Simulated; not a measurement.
## AcSe in the PtS-type structure

Method: PBE, scalar-relativistic; no spin polarisation; PAW, 600 eV, Γ-centred 8×8×4 mesh, 0.05 eV Gaussian smearing; PAW files: the program's generated set soft_2.

```
CELL_PARAMETERS angstrom
4.66303 0.00000 0.00000
0.00000 4.66303 0.00000
0.00000 0.00000 7.96294
ATOMIC_POSITIONS crystal
Ac 0.00000 0.50000 0.00000
Ac 0.50000 0.00000 0.50000
Se 0.00000 0.00000 0.25000
Se 0.00000 0.00000 0.75000
```

The cell came from substitution into a structure type; whether the compound takes it is for experiment to say.

Cell and atoms are those of this level's equilibrium.

The cell has space group P4_2/mmc (read at 0.01 Å). In it the stress is -0.04, -0.04, 0.09, 0.00, 0.00, 0.00 GPa, so the shape isn't fully relaxed, and the largest force component 0.000 eV/Å. Each change below starts from this cell, without further relaxation. Stress is in GPa, positive in compression, in the order xx, yy, zz, yz, xz, xy; energies are counted from the cell above and are free energies with the smearing's entropy, which match forces and stress in a metal.

Problem. What happens when atom 3 (Se) is moved by 0.08 Å along y?

Solution. The energy changes by 10.5 meV per cell, and the force on it along the shift is -0.263 eV/Å (−F/u = 3.28 eV/Å²). Stress: -0.06, 0.00, 0.14, -0.53, 0.00, 0.00.
```tsv
atom	Fx (eV/Å)	Fy	Fz
Ac1	0.000	0.213	-0.030
Ac2	0.000	0.022	-0.002
Se3	0.000	-0.263	0.036
Se4	0.000	0.027	-0.003
```
In a harmonic crystal the energy would rise by −½F·u = ½ × 3.28 × 0.08² eV = 10.5 meV, which matches.

Problem. What happens when atom 3 (Se) is moved by 0.05 Å along y?

Solution. The energy changes by 4.1 meV per cell, and the force on it along the shift is -0.164 eV/Å (−F/u = 3.28 eV/Å²). Stress: -0.05, -0.03, 0.11, -0.33, 0.00, 0.00.
```tsv
atom	Fx (eV/Å)	Fy	Fz
Ac1	0.000	0.133	-0.012
Ac2	0.000	0.014	-0.001
Se3	0.000	-0.164	0.014
Se4	0.000	0.017	-0.001
```
In a harmonic crystal the energy would rise by −½F·u = ½ × 3.28 × 0.05² eV = 4.1 meV, which matches.

Problem. What stress follows from an engineering strain of -1 % in yz, atoms carried along?

Solution. -0.04, -0.03, 0.09, 0.29, 0.00, 0.00 GPa; the energy changes by 1.6 meV per cell.
| atom | Fx (eV/Å) | Fy | Fz |
| --- | --- | --- | --- |
| Ac1 | 0.000 | 0.000 | 0.000 |
| Ac2 | 0.000 | 0.000 | 0.000 |
| Se3 | 0.000 | 0.072 | 0.002 |
| Se4 | 0.000 | -0.072 | -0.002 |
The change of the stress over the strain gives a clamped-atom stiffness of about 29 GPa for this component.
In a harmonic crystal the energy would rise by V(½Cε² − σ₀ε), with σ₀ the stress of the unstrained cell, = 1.6 meV, which matches.

Problem. What stress follows from an engineering strain of -1 % in xx, atoms carried along?

Solution. 0.61, 0.04, 0.42, 0.00, 0.00, 0.00 GPa; the energy changes by 3.0 meV per cell.
| atom | Fx (eV/Å) | Fy | Fz |
| --- | --- | --- | --- |
| Ac1 | 0.000 | 0.000 | 0.000 |
| Ac2 | 0.000 | 0.000 | 0.000 |
| Se3 | 0.000 | 0.000 | -0.082 |
| Se4 | 0.000 | 0.000 | 0.082 |
The change of the stress over the strain gives a clamped-atom stiffness of about 65 GPa for this component, a secant value that lies under the elastic constant in tension and over it in compression, by several per cent for each per cent of strain.
In a harmonic crystal the energy would rise by V(½Cε² − σ₀ε), with σ₀ the stress of the unstrained cell, = 3.1 meV, which matches.

Spin–orbit coupling, which matters for such heavy elements, is left out.

Cost: 5 timed runs behind this (PBE single point; inputs of 4 atoms) took 35 to 96 s of wall time each (median 65 s), on 2 threads of Arm Neoverse V2. Launch command: `dft run input.yaml --threads 2 --pin off --max-ram 3072MiB --backend cpu --events-out ev --progress --plain --runs-dir out`. The hosts were shared, so the times are rough. The program was a development build.
